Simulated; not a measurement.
A: hypothetical MoTe₂ (fluorite type, space group Fm-3m), a = 6.6394 Å, b = 6.6394 Å, c = 6.6394 Å, α = 90.00°, β = 90.00°, γ = 90.00°
B: BP (zinc blende), a = b = c = 4.5366 Å, α = β = γ = 90.00°
C: InP (zinc blende), a = 5.907 Å, b = 5.907 Å, c = 5.907 Å, α = 90.00°, β = 90.00°, γ = 90.00°
D: GaSb (zinc blende), a = 6.132 Å, b = 6.132 Å, c = 6.132 Å, α = 90.00°, β = 90.00°, γ = 90.00°

Scan: energy against volume (even scaling of the relaxed cell, symmetry kept). All come from one method, each on a k mesh of its own. All were relaxed with their symmetry unable to fall. MoTe2 is run without spin polarisation. MoTe2 was placed on the fluorite prototype; in this space group it isn't among the measured cells at hand, so it is a hypothetical phase, unless it forms under other conditions. Spin-orbit coupling is left out.

Q: Put the candidates in order of bulk modulus (fitted), lowest first, for r2SCAN (plane waves to 500 eV, PAW, scalar-relativistic).

A: D (53.1 GPa), C (68.0 GPa), A (91.6 GPa), B (169 GPa)

(A scan under strain: stresses follow from slopes of the energy per volume, elastic moduli from its curvatures.)
